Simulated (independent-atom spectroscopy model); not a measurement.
Line intensities are computed for a thin foil, without absorption or detector efficiency. Only a fixed set of main lines is modelled (Kα, Kβ; from Sc Lℓ, Lη, Lα, Lβ1-4,6,15, Lγ1-3; from Gd Mα and Mβ, which are rough), and Siegbahn partners within 80 eV are merged at their weighted mean. Lines under 0.5 % are left out. Conditions: 200 keV beam, spectrum up to 20 keV.

Q: Which composition gives this spectrum?

| energy (keV) | relative intensity |
| --- | --- |
| 0.525 | 66.5 |
| 0.556 | 8.4 |
| 0.568 | 2.5 |
| 0.637 | 63.2 |
| 0.648 | 19.5 |
| 0.720 | 3.8 |
| 5.895 | 100.0 |
| 6.490 | 13.4 |

In this model the signal per atom, relative to the largest, is 0.499 for the peak at 0.525, 1.00 for the peak at 5.895.

A. Mn₃O
B. Mn₂O₅
C. Mn₃O₄
D. MnO

A: C. Assignments: 0.525 O Kα1,2, 0.556 Mn Lℓ, 0.568 Mn Lη, 0.637 Mn Lα1,2, 0.648 Mn Lβ1, 0.720 Mn Lβ3,4, 5.895 Mn Kα1,2, 6.490 Mn Kβ1,3. Intensity over signal per atom gives O 66.5/0.499 ≈ 130, Mn 100.0/1.00 ≈ 100, in the ratio 4 : 3.
